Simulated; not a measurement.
An input:

Input:
```yaml
crystal:
  lattice:
    - [8.3753559673, -3.1002992094, 0.0]
    - [8.3753559673, 3.1002992094, 0.0]
    - [0.0, 0.0, 6.2134326099]
  atoms:
    - { symbol: Co, position: [0.4203016294, 0.4203016294, 0.0] }
    - { symbol: Co, position: [0.5796983706, 0.5796983706, 0.0] }
    - { symbol: Co, position: [0.0796983706, 0.0796983706, 0.5] }
    - { symbol: Co, position: [0.9203016294, 0.9203016294, 0.5] }
    - { symbol: Sn, position: [0.8364335791, 0.1635664209, 0.1632081995] }
    - { symbol: Sn, position: [0.1635664209, 0.8364335791, 0.8367918005] }
    - { symbol: Sn, position: [0.6635664209, 0.3364335791, 0.6632081995] }
    - { symbol: Sn, position: [0.3364335791, 0.6635664209, 0.3367918005] }
    - { symbol: Sn, position: [0.0174004664, 0.6524426866, 0.1816339173] }
    - { symbol: Sn, position: [0.9825995336, 0.3475573134, 0.8183660827] }
    - { symbol: Sn, position: [0.4825995336, 0.8475573134, 0.6816339173] }
    - { symbol: Sn, position: [0.5174004664, 0.1524426866, 0.3183660827] }
    - { symbol: Sn, position: [0.6524426866, 0.0174004664, 0.8183660827] }
    - { symbol: Sn, position: [0.3475573134, 0.9825995336, 0.1816339173] }
    - { symbol: Sn, position: [0.8475573134, 0.4825995336, 0.3183660827] }
    - { symbol: Sn, position: [0.1524426866, 0.5174004664, 0.6816339173] }
kpoints:
  mp_grid: { grid: [7, 7, 7] }
  band_path:
    path:
      - [[0.0, 0.0, 0.0], [0.5, 0.5, 0.0], [0.2842563178, 0.7157436822, 0.0]]  # Γ-Y-F_0
      - [[-0.2842563178, 0.2842563178, 0.0], [0.0, 0.0, 0.0], [0.0, 0.0, 0.5], [-0.2842563178, 0.2842563178, 0.5]]  # Δ_0-Γ-Z-B_0
      - [[0.2842563178, 0.7157436822, 0.5], [0.5, 0.5, 0.5], [0.5, 0.5, 0.0]]  # G_0-T-Y
      - [[0.0, 0.0, 0.0], [0.0, 0.5, 0.0], [0.0, 0.5, 0.5], [0.0, 0.0, 0.5], [0.5, 0.5, 0.5]]  # Γ-S-R-Z-T
    npoints: 5
basis: { xc_grid: 2 }
hamiltonian:
  xc: pbesol
  pseudopotentials: { kind: paw }
scf:
  n_extra_bands: 32
  convergence: { dr2_threshold: 0.0000000001 }
  occupations: { method: gaussian, width: 0.1 }
checkpoint: { write: metal.run }
output:
  forces: true
  stress: true
  eigenvalues: true
  cutoff_correction: 700 eV
  dos:
    e_range: [-15.0, 12.0]
    de: 0.05
    nscf_kmesh: { grid: [11, 11, 10] }
    projected: { site_lists: { cell: [Co, Sn] } }
```

Question: How many symmetry operations and irreducible k-points will the run report?

Answer: 8 operations, 64 of 343 k-points.

Question: With a cutoff of 420 eV, how many plane waves at Γ?

Answer: 6325.

It took about 23 core-minutes (a rough figure) on shared server cores.

Space group Cmce. The workflow started from a Materials Project entry (that database holds measured and hypothetical structures alike); the Crystallography Open Database copy checked does not list it. Its standing as an ambient phase is unchecked. Symmetry was held in the PBEsol relaxation; its stability against distortions is not shown here. The run is not spin-polarised. Scalar-relativistic: spin–orbit coupling is off unless named, which matters more the heavier the elements.

Potentials: the later of the program's two PAW sets.

The program is a plane-wave DFT code.
